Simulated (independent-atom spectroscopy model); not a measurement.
# X-ray reflectivity of LiNbO₃ / InP

Calculated: specular X-ray reflectivity by Parratt recursion with Névot-Croce roughness and Henke factors; no beam divergence or background; θ is the grazing angle of incidence, not 2θ. Photon energy 8047.8 eV; layers from the top.

```
 layer  density (g/cm³)  thickness (nm)  roughness of its top (nm)
LiNbO₃             4.01            2.68                       0.59
   InP             4.81       substrate                       0.89
```

(θ (°), log₁₀ R): (0.100, -0.02), (0.150, -0.03), (0.200, -0.05), (0.250, -0.09), (0.300, -0.34), (0.350, -1.03), (0.400, -1.45), (0.450, -1.78), (0.500, -2.06), (0.550, -2.31), (0.600, -2.53), (0.650, -2.74), (0.700, -2.93), (0.750, -3.10), (0.800, -3.26), (0.850, -3.41), (0.900, -3.55), (0.950, -3.67), (1.000, -3.78), (1.050, -3.89), (1.100, -3.99), (1.150, -4.09), (1.200, -4.19), (1.250, -4.28), (1.300, -4.38), (1.350, -4.47), (1.400, -4.56), (1.450, -4.66), (1.500, -4.76), (1.550, -4.86), (1.600, -4.96), (1.650, -5.06), (1.700, -5.17), (1.750, -5.27), (1.800, -5.38), (1.850, -5.49), (1.900, -5.60), (1.950, -5.71), (2.000, -5.82), (2.050, -5.93), (2.100, -6.04), (2.150, -6.15), (2.200, -6.26), (2.250, -6.37), (2.300, -6.48), (2.350, -6.59), (2.400, -6.70), (2.450, -6.81), (2.500, -6.92), (2.550, -7.03)

The reflectivity stays below one half from 0.3° on. Away from its ends the grid shows no minima deeper than 0.02 in log₁₀ R, and log₁₀ R is -7.0 at 2.55°.
